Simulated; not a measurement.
InGaP2:
```
CELL_PARAMETERS angstrom
      2.02674     1.17014     6.64481
     -2.02674     1.17014     6.64481
      0.00000    -2.34027     6.64481
ATOMIC_POSITIONS crystal
  In 0.49949 0.49949 0.49949
  Ga 0.99978 0.99978 0.99978
  P  0.88050 0.88050 0.88050
  P  0.37024 0.37024 0.37024
```

Relaxed with PBE.

Question: Give the Bader charges and basin volumes of the independent atoms, PBE in a plane-wave PAW code.

Answer: 

| atom | Bader charge (e) | Bader volume (Å³) |
|---|---|---|
| In1 | +0.87 | 21.7 |
| Ga2 | +0.84 | 16.8 |
| P3 | -0.88 | 27.4 |
| P4 | -0.83 | 28.7 |

Space group R3m. The first step of the workflow began from a Materials Project structure, measured or hypothetical; the Crystallography Open Database copy checked does not list it. With In and Ga taken as one species the cell has the higher symmetry F-43m, so it may be an ordered model of a mixed-site phase. Its standing as an ambient phase is unchecked. The PBE relaxation kept the symmetry of its start; its stability against distortions is not shown here. Spin–orbit coupling is left out wherever it is not named.

Potentials: the later of the program's two PAW sets.
